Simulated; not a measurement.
SiO2 in space group P6_222 (No. 180; Si on 3c, O on 6j) at seven volumes, the unnamed program at the r²SCAN level (PAW), shape and atoms relaxed at each. One row is withheld.

```csv
V (Å³/atom),P (GPa),gap on the k-mesh (eV)
12.419,?,?
12.829,9.56,6.48
13.238,4.56,6.40
13.648,0.00,6.29
14.057,-4.11,6.16
14.466,-7.83,6.01
14.876,-11.15,5.84
```

### Question
Fit the shown pressures and predict the withheld one.

### Answer
P = (3/2)B₀(x^(7/2) − x^(5/2))[1 + (3/4)(B′ − 4)(x − 1)] with x = (V₀/V)^(2/3). Least squares on the six rows gives V₀ = 13.648 Å³/atom, B₀ = 144 GPa, B′ = 2.37. At V = 12.419, x = 1.0649 and P = 15.11 GPa. The run itself gave 14.91 GPa.

### Question
Do the same for the gap.

### Answer
A parabola in y = ln(V/V₀) gives E_g = 6.29 + (-4.0)y + (-15)y² eV; at y = -0.0944 that is 6.54 eV. The run gave 6.51 eV.

This is β-quartz, a high-temperature phase, computed here at zero temperature with its symmetry held at every volume. Real quartz distorts to α-quartz on cooling and is then much softer, so this B₀ is not that of quartz at room temperature.

Potentials: the later of the program's two PAW sets.
